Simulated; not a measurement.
Task: TiOs (CsCl type, Pm-3m) is relaxed with r²SCAN (plane waves, PAW). What lattice parameters of the conventional cell result?

Result: a = 3.080 Å.

The workflow started from a Materials Project entry (that database holds measured and hypothetical structures alike); the Crystallography Open Database files this formula in space group No. 221, but the cells were not matched. Its standing as an ambient phase is unchecked. The cell was relaxed with r²SCAN under the symmetry of its start; its stability against distortions is not shown here. The run is not spin-polarised. Spin–orbit coupling is left out wherever it is not named.

Potentials: the later of the program's two PAW sets.
